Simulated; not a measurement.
**Fr (bcc)**

Method: PBEsol, scalar-relativistic; no spin polarisation; PAW, 600 eV, Γ-centred 10×10×10 mesh, 0.05 eV Gaussian smearing. The datasets are the program's generated set soft_2.

Space group Im-3m (No. 229). a = 6.662 Å, b = 6.662 Å, c = 6.662 Å, α = 90.00°, β = 90.00°, γ = 90.00°
```tsv
atom	site	symmetry	x	y	z
Fr	2a	m-3m	0.0000	0.0000	0.0000
```

At this volume the pressure is -0.39 GPa; it isn't quite the equilibrium of this level of theory.

The run used a cell of 1 atoms; the mesh refers to it.

```yaml
Volume: 147.85 Å³/atom
```

(1) Fill in the band gap (PBEsol).

Answer:

(1) zero (metallic).

The calculation's cell holds 19 valence electrons, an odd number. Without magnetic order each band takes two, so one stays part-filled and the crystal must be a metal.

For elements this heavy, spin–orbit coupling would shift levels and gaps; it isn't included here.

Cost: the PBEsol single point behind this needed 4.5 s (wall time) on 4 threads (processor not recorded). The program was a development build.
